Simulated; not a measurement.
# Polymorphs and borrowed structures of TlGaF6

TlGaF6 was placed in 7 structures, taken from a database of computed structures, borrowed from other compounds or built from prototypes, and relaxed with PBEsol and then r2SCAN+rVV10, symmetry kept. Energies are static, from a final single point; gaps are the least over its mesh and special points. Computed values for non-magnetic cells; some structures come from databases, others from prototypes and may be hypothetical.

```csv
start,ends in,volume (Å³/atom),"energy, r2SCAN+rVV10 (meV/atom)","gap, r2SCAN+rVV10 (eV)",shaken (PBEsol)
LaAlH6 type (No. 166),R-3m,10.94,211,0.06,falls 226 meV
database cell R-3 (8 atoms),R-3,12.80,0,3.61,returns (8 atoms)
MoWO6 type (No. 8),Amm2,14.84,143,2.03,falls 89 meV
CuSnF6 type (No. 2),R-3,12.80,0,3.61,returns (8 atoms)
TiAlNi6 type (No. 123),P4/mmm,9.66,894,metal,falls 847 meV
TaNbAl6 type (No. 123),P4/mmm,9.49,701,metal,falls 669 meV
MgZrF6 type (No. 225),Fm-3m,16.30,64,3.20,falls 38 meV
```
Energies count from the lowest cell; the last column tells what a randomly displaced small cell does when relaxed without symmetry, which tests only the distortions that fit it.

Of the symmetric cells the lowest is the one started from CuSnF6 type (No. 2), which ends in R-3 (No. 148), 64 meV an atom below the next (MgZrF6 type (No. 225)). With PBEsol some shaken cells land within 15 meV an atom of the lowest symmetric one. Other structures, not tried here, could lie lower.

The start from database cell R-3 (8 atoms) relaxes into the same structure as CuSnF6 type (No. 2). The falls are PBEsol's, in meV an atom on the shaken cell's own mesh; a cell that falls isn't a minimum, and its place in the table may change once it distorts.

The cells in order of energy (the first three):
- CuSnF6 type (No. 2): R-3, 12.80 Å³ an atom. Around Tl lie 6 F at 2.17 Å; around Ga lie 6 F at 1.89 Å; around F lie 1 Ga at 1.89 Å and 1 Tl at 2.17 Å.
- MgZrF6 type (No. 225): Fm-3m, 16.30 Å³ an atom. Tl is surrounded by 6 F at 2.15 Å; Ga is surrounded by 6 F at 1.88 Å; F is surrounded by 1 Ga at 1.88 Å and 1 Tl at 2.15 Å.
- MoWO6 type (No. 8): Amm2, 14.84 Å³ an atom. Around Tl lie 6 F at 2.04–2.20 Å; around Ga lie 6 F at 1.84–1.99 Å; around F lie 2 Ga at 1.97–1.99 Å; around F lie 2 Tl at 2.04–2.17 Å; around F lie 1 Ga at 1.84 Å and 1 Tl at 2.20 Å.

The lowest symmetric cell:
```xyz
8
Lattice="5.0065 0.0647 -0.0491 2.4483 4.3667 0.0905 0.0112 2.7651 4.7911" Properties=species:S:1:pos:R:3 pbc="T T T"
Tl    0.0000    0.0000    0.0000
Ga    2.5088    1.4149    2.3710
F     5.7052    4.4755    1.3226
F     1.7608    2.7210    3.5098
F     4.1911    4.4276    3.5302
F     3.2748    2.7689    1.3022
F     0.9615    1.4538    1.2909
F     6.5045    5.7427    3.5415
```

Spin-orbit coupling is left out; in compounds of Pb, Bi, Tl or Hg it can lower a gap by up to about 1 eV, split its edges or invert the bands.

Wall times with 8 atoms in the input: r2SCAN+rVV10 single point (7 runs), 4.9 to 65 s each; r2SCAN+rVV10 relaxation (7 runs), 11 s to 7 min each; PBEsol relaxation (14 runs), 9 s to 6.5 min each. They ran on 4 threads of various AMD EPYC, Arm Neoverse and Intel Xeon processors. Launch command: `dft run input.yaml --threads 4 --pin off --max-ram 4608MiB --backend cpu --events-out ev --progress --plain --runs-dir out`. Each time covers all that its run computed. The hosts were shared, so the times are rough. The program was a development build.
